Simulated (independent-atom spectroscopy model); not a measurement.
Rb₂NaScF₆: ion backscattering

Material: Rb₂NaScF₆, density 3.5 g/cm³ (from a DFT-relaxed cell). Simulated ion backscattering from a thin film (Rutherford cross sections with L'Ecuyer screening, mean atomic weights, no energy loss or resonances); ideal resolution, and atoms about as light as the ion give no peak.

Conditions: 2.3 MeV ⁴He ions, scattering angle 170°.

```
energy (keV)  assignment  relative intensity  kinematic factor  cross section (b/sr)
         984           F                16.4            0.4278                0.0736
        1144          Na                 4.2            0.4974                 0.113
        1614          Sc                16.0            0.7016                 0.431
        1910          Rb               100.0            0.8302                  1.35
```

Q: How do the shares of the listed intensity compare with the atomic fractions?

A: Rb: 73.2 % of the intensity, 20.0 % of the atoms; F: 12.0 % of the intensity, 60.0 % of the atoms; Sc: 11.7 % of the intensity, 10.0 % of the atoms; Na: 3.1 % of the intensity, 10.0 % of the atoms. The Rutherford cross section grows roughly as Z².
